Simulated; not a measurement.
## BaZnSbF: gradients before and after relaxing the atoms

Start: a structure deposited in the COD.

Space group P4/nmm:1 (No. 129); a = 4.4383, c = 9.7789 Å.

| site | Wyckoff | site symmetry | x | y | z |
| --- | --- | --- | --- | --- | --- |
| Ba | 2c | 4mm | 0.0000 | 0.5000 | 0.3508 |
| Zn | 2a | -4m2 | 0.5000 | 0.5000 | 0.0000 |
| Sb | 2c | 4mm | 0.5000 | 0.0000 | 0.1660 |
| F | 2b | -4m2 | 0.5000 | 0.5000 | 0.5000 |

One atom of each set is listed.

Method: Kohn–Sham DFT, PBE, plane waves and PAW, scalar-relativistic, 420 eV cutoff, Γ-centred 8×8×4 k-points, Fermi–Dirac smearing 0.05 eV.

The largest force at the start is 0.15 eV/Å. Relaxing the ions at fixed cell moves them by 0.015 Å at most (atom 6, Sb) and 0.011 Å rms.

```json
{"site": "Ba", "moved (Å)": "0.015", "first shell before": "4 F at 2.66 Å, 4 Sb at 3.62 Å", "first shell after": "4 F at 2.66 Å, 4 Sb at 3.61 Å", "V_zz before (10²¹ V/m²)": "3.47", "η before": "0.00"}
{"site": "Zn", "moved (Å)": "0.000", "first shell before": "4 Sb at 2.75 Å", "first shell after": "4 Sb at 2.76 Å", "V_zz before (10²¹ V/m²)": "-1.24", "η before": "0.00"}
{"site": "Sb", "moved (Å)": "0.015", "first shell before": "4 Zn at 2.75 Å", "first shell after": "4 Zn at 2.76 Å", "V_zz before (10²¹ V/m²)": "-3.77", "η before": "0.00"}
{"site": "F", "moved (Å)": "0.000", "first shell before": "4 Ba at 2.66 Å", "first shell after": "4 Ba at 2.66 Å", "V_zz before (10²¹ V/m²)": "0.11", "η before": "0.00"}
```

Problem. How do the gradients change?

Solution. 

| site | V_zz after | η after | change of V_zz |
| --- | --- | --- | --- |
| Ba | 3.28 | 0.00 | -0.19 |
| Zn | -1.28 | 0.00 | -0.04 |
| Sb | -3.24 | 0.00 | +0.53 |
| F | 0.19 | 0.00 | +0.08 |

The largest change of V_zz is on Sb, from -3.77 to -3.24. In per cent, |V_zz| changes by -5 on Ba, -14 on Sb (all sites that start above 2).

With no gap above 0.1 eV, as in a metal, the gradients can converge slowly in k. Without spin–orbit coupling (the program notes it for Ba and Sb) the gradients can shift by some per cent, and by up to a factor of two, as the program warns. With these PAW files V_zz is typically within 2 to 3 % of all-electron values, but misses above 10 % occur on Sb.

Run times: of two timed runs behind this (inputs of 8 atoms), the shorter took 61 s of wall time and the longer 2.3 min, on one thread of Arm Neoverse V1. Launch command: `dft run input.yaml --threads 1 --pin off --max-ram 3072MiB --backend cpu --events-out ev --progress --plain --runs-dir out`. The hosts were shared, so the times are rough. The program was a development build.
